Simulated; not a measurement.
## Th3Si2 in the U3Si2-type structure

The computed numbers are results of PBE, scalar-relativistic (no spin polarisation) in a plane-wave PAW code at 420 eV, Γ-centred 4×4×6 mesh, 0.05 eV Gaussian smearing; PAW files: the program's generated set soft_2.

Space group P4/mbm (No. 127). a = 7.851 Å, b = 7.851 Å, c = 4.151 Å, α = 90.00°, β = 90.00°, γ = 90.00°
```
atom  site  symmetry       x       y       z
  Th    2a     4/m..  0.0000  0.0000  0.0000
  Th    4h      m.2m  0.1809  0.6809  0.5000
  Si    4g      m.2m  0.3871  0.8871  0.0000
```

The database's entry of this formula in the relaxed cell's space group, P4/mbm, has axes of 7.835 × 7.835 × 4.154 Å and 25.50 Å³/atom (1956), the relaxed one 7.851 × 7.851 × 4.151 Å and 25.58.

The cell above was scaled in volume, and shape and atoms were relaxed at each volume within its symmetry. Energies are counted from the cell above.

The cell is relaxed to zero pressure at this level.

```csv
V (Å³/atom),ΔE (meV/atom),P (GPa)
24.18,24.2,5.8
24.56,12.4,4.1
25.07,3.0,1.9
25.58,0.0,0.0
26.10,2.9,-1.7
26.61,?,?
27.38,31.9,-5.4
28.14,62.2,-7.2
```

Problem. Fill in the withheld row.

Solution. ΔE (meV/atom): 11.0, P (GPa): -3.3.

Problem. What do the points give for the equilibrium volume, the bulk modulus and its pressure derivative (third-order Birch–Murnaghan)?

Solution. V0 = 25.58 Å³/atom, B0 = 91 GPa, B0′ = 4.0.

B0·V0 = 91.3 GPa × 25.58 Å³ = 14.58 eV/atom sets the scale: near the minimum ΔE ≈ ½ B0 V0 x², with x = V/V0 − 1, and a pressure of 0.9 GPa squeezes the volume by about 1 %. At the ends of the curve: x = −5.5 % predicts 22.0 meV/atom and the run gives 24.2; x = +10.0 % predicts 73.0 meV/atom and the run gives 62.2. The lopsidedness is anharmonic: atoms resist being pushed together more than being pulled apart.

No spin–orbit coupling, a notable omission for heavy elements. The run is a metal.

Wall-clock times with 10 atoms in the input, where recorded: PBE fixed-volume relaxation (7 runs), 25 to 51 s each; PBE single point, 52 s. They ran on 4 threads (processor not recorded). This isn't a like-for-like benchmark. The program was a development build.
